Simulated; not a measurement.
An unnamed-code run. Input:

Unnamed-code input:
```yaml
crystal:
  lattice:
    - [1.9815653966, 1.1440573151, 6.4585135264]
    - [-1.9815653966, 1.1440573151, 6.4585135264]
    - [0.0, -2.2881146303, 6.4585135264]
  atoms:
    - { symbol: Si, position: [0.9390735763, 0.9390735763, 0.9390735763] }
    - { symbol: Si, position: [0.0609264237, 0.0609264237, 0.0609264237] }
    - { symbol: Ge, position: [0.4357154378, 0.4357154378, 0.4357154378] }
    - { symbol: Ge, position: [0.5642845622, 0.5642845622, 0.5642845622] }
kpoints:
  mp_grid: { grid: [8, 8, 8] }
basis: { xc_grid: 2 }
hamiltonian:
  xc: pbe
  pseudopotentials: { paw: { folder: ./paw }, kind: paw }
scf:
  occupations: { method: gaussian, width: 0.01 }
relax:
  f_tol: 0.01
  max_steps: 60
  cell: { stress_tol: 0.008 }
output: { eigenvalues: true }
```

Output (shortened):

```
Relaxation: its limit of steps is 60 (relax.max_steps)
basis.fft_grid_basis auto: the FFT boxes are laid along the combinations [[1, 0, -1], [0, 1, -1], [0, 0, 1]] of the cell's own vectors, 3.963, 3.963 and 6.852 …
Pseudopotentials: kind: paw
Pseudopotential: Si, paw, valence charge 4
Pseudopotential: Ge, paw, valence charge 14
Functional definition: PBE
Crystal: 4 atoms, lattice volume = 87.850 Å³
Basis set: ecut = 420 eV, 1731 PW (Γ), FFT grids on a1−a3, a2−a3, a3, exchange–correlation on 54×54×96 points (8 copies of the dense FFT grid, shifted against one another)
Bands: 22, of which v1, the nominal top of the filled ones, is band 18 counted from 1 (17 counted from 0)
Symmetry: 12 space group operations
Space group: R-3m (ITA 166), of the structure as read, at distance tolerance 4.4e-5 Å
k-points: 65 of 512
Initial density: superposition of atomic densities (chi_scale 0.1, normalization cell, long waves kept (reshape's long-wave potential 0.02 eV rms))
Initial wavefunctions: pseudopotential atomic-orbital guess
Eigensolver: davidson
Functional: x = pbe(κ = 0.804, μ = 0.2195149727645171), c = pbe(β = 0.06672455060314922)
all-band conjugate gradients solve this SCF's bands
SCF 1 converged in 8 iterations: F = -9861.524619 eV  dr2 = 6.21e-9
relax step   1: F+E_penalty+E_count = -9861.52461914 eV  Δ(F+E_penalty+E_count) = +0.000e0 eV  max|allowed force component| = 2.564e-3 eV/Å  Δτ_max = 0.0000 Å  P = +0.010 GPa  Ω = 87.850 Å³  (8 SCF iters, dr2 threshold 1.00e-7 eV, accepted)
density extrapolation: transplant  |δρ|_rms = 3.758e-2 e/Å³  SAD shift = 3.881e-3 e/Å³
Crystal: 4 atoms, lattice volume = 87.860 Å³
Initial density: handed on by an earlier stage of this run
Initial wavefunctions: those handed on with the density
SCF 2 converged in 4 iterations: F = -9861.524623 eV  dr2 = 5.54e-9
relax step   2: F+E_penalty+E_count = -9861.52462330 eV  Δ(F+E_penalty+E_count) = -4.162e-6 eV  max|allowed force component| = 5.118e-3 eV/Å  Δτ_max = 0.0007 Å  P = +0.002 GPa  Ω = 87.860 Å³  energy of the carried Pulay correction = -1.197e-6 eV  (4 SCF …
density extrapolation: transplant  |δρ|_rms = 3.757e-2 e/Å³  SAD shift = 1.662e-3 e/Å³
Crystal: 4 atoms, lattice volume = 87.861 Å³
SCF 3 converged in 5 iterations: F = -9861.524628 eV  dr2 = 9.72e-11
relax step   3: F+E_penalty+E_count = -9861.52462758 eV  Δ(F+E_penalty+E_count) = -4.271e-6 eV  max|allowed force component| = 6.484e-4 eV/Å  Δτ_max = 0.0003 Å  P = +0.001 GPa  Ω = 87.861 Å³  energy of the carried Pulay correction = -1.229e-6 eV  (5 SCF …
Crystal: 4 atoms, lattice volume = 87.861 Å³
Initial wavefunctions: pseudopotential atomic-orbital guess (no wavefunctions were taken with the density)
SCF 4 converged in 6 iterations: F = -9861.524629 eV  dr2 = 1.75e-14
relax step   4: F+E_penalty+E_count = -9861.52462928 eV  Δ(F+E_penalty+E_count) = -1.706e-6 eV  max|allowed force component| = 6.455e-4 eV/Å  Δτ_max = 0.0000 Å  P = +0.001 GPa  Ω = 87.861 Å³  stress off target by 3.55e-3 GPa  SCF on the basis re-selected at …
SCF converged after 6 iterations
Stability not checked: this state was not tested for a lower state beside it, because too few of the mixer's solves of this state at the end of the SCF gave a …
Free energy (F): -9861.524629 eV
Harris-Foulkes:  -9861.524629 eV  (|F-HF|=0.00e0)
Internal energy: -9861.524629 eV  (E = F + TS)
E sigma→0 (E₀):  -9861.524629 eV
Fermi energy:    7.276464 eV
--- Per-component energies (eV) ---
  E_band       = -315.799235
  E_kinetic    = 265.107446
  E_local      = -5043.761077  (includes V_loc(G=0)·N_el)
  E_nonlocal   = 481.053934
  E_hartree    = 2396.767171
  E_xc         = -255.186708
  E_vxc        = -224.386499  (∫ρ·V_xc dr)
  E_paw        = -5050.328072  (= ΣΔE_a)
  E_vpaw       = -587.347494  (= ΣTr[D̂ρ^β])
  E_aug_tail   = 0.000108  (compensation charges beyond the density's cutoff)
  E_ewald      = -2655.177431
  E_smearing   =  0.000000  (= −TS)
  E_closure    =  0.000000  (closes the sum)
  Σ components = -9861.524629   (vs F -9861.524629, Δ=0.00e0)
--- Forces (eV/Å), atoms counted from 1 ---
  atom   1  Si     0.00000000     0.00000000    -0.00064549
  atom   2  Si     0.00000000     0.00000000     0.00064549
  atom   3  Ge     0.00000000     0.00000000    -0.00032535
  atom   4  Ge     0.00000000     0.00000000     0.00032535
  max |Σ_I F_I| component: 7.66e-18 eV/Å
--- Stress (GPa, compression-positive) ---
       -0.000090       0.000000       0.000000
        0.000000      -0.000090       0.000000
        0.000000       0.000000       0.003555
  P = ⅓ Tr σ = 0.0011 GPa (0.011 kbar)
  The stress holds the Pulay correction. Without it, at fixed plane waves, as pw.x and ABINIT print it: P = -0.0152 GPa
  The stress includes an estimate of the error left by incomplete SCF convergence (largest component 0.0000 GPa).
--- Band table (eV; the first three rows and the last of 65) ---
  k-point 0: bands = ["-17.3750", "-17.2949", "-17.2949", "-17.2611", "-17.2611", "-17.2472", "-17.2472", "-17.2139", "-17.2139", "-17.1746", "-5.0750", "-2.9572", "-0.0037", "5.8147", "5.8147", "7.0390", "7.0874", "7.0874", "7.9154", "8.4441", "9.6097", "9.6097"]
  k-point 1: bands = ["-17.3744", "-17.2956", "-17.2949", "-17.2614", "-17.2600", "-17.2473", "-17.2461", "-17.2142", "-17.2140", "-17.1738", "-4.9002", "-2.8083", "0.0704", "4.5557", "5.4762", "5.5823", "6.5660", "6.6914", "8.8282", "9.3097", "9.5253", "10.3038"]
  k-point 2: bands = ["-17.3729", "-17.2972", "-17.2951", "-17.2619", "-17.2571", "-17.2477", "-17.2434", "-17.2150", "-17.2141", "-17.1717", "-4.3855", "-2.3950", "0.1079", "3.1354", "3.4779", "5.1542", "5.7486", "5.7598", "8.8523", "9.1514", "10.1353", "11.4744"]
  k-point 64: bands = ["-17.3747", "-17.2950", "-17.2950", "-17.2613", "-17.2613", "-17.2472", "-17.2472", "-17.2136", "-17.2136", "-17.1749", "-4.3754", "-4.2780", "2.5566", "3.2132", "6.2625", "6.2625", "6.3119", "6.3119", "8.3161", "8.3755", "10.5369", "10.5369"]
  band table: 22 of 22 bands, residual norms ≤ 1.0e-3 eV
--- Relaxed structure (3 steps of the walk, 3 accepted, 1 SCFs on fresh bases) ---
  F+E_penalty+E_count = -9861.52462928 eV   max|allowed force component| = 6.455e-4 eV/Å   (the final SCF, on the basis selected at the relaxed cell)
to start a new deck from the relaxed geometry:
  cell:  # Å, volume = 87.8611 Å³
    - [1.981262773658135, 1.1438825956902345, 6.461325368811759]
    - [-1.981262773658135, 1.1438825956902345, 6.461325368811759]
    - [0.0, -2.2877651914304913, 6.461325368802904]
  atoms:
    - { symbol: Si, position: [0.939091687938377, 0.939091687938377, 0.9390916879383773] }
    - { symbol: Si, position: [0.06090831206162258, 0.06090831206162258, 0.0609083120616226] }
    - { symbol: Ge, position: [0.4357346286527766, 0.4357346286527766, 0.4357346286527767] }
    - { symbol: Ge, position: [0.5642653713472232, 0.5642653713472232, 0.5642653713472233] }
```

Cost: very roughly 26 core-seconds on shared cores.

The start of the workflow was typed in or built on a structure type; neither database checked (COD, Materials Project) lists it. Whether it is the stable phase at ambient conditions was not checked. The PBE relaxation kept the symmetry of its start; whether a distortion lowers the energy is not shown. Scalar-relativistic: spin–orbit coupling is off unless named, which matters more the heavier the elements.

Potentials: the earlier of the program's two PAW sets.

The unnamed code is a plane-wave DFT program.
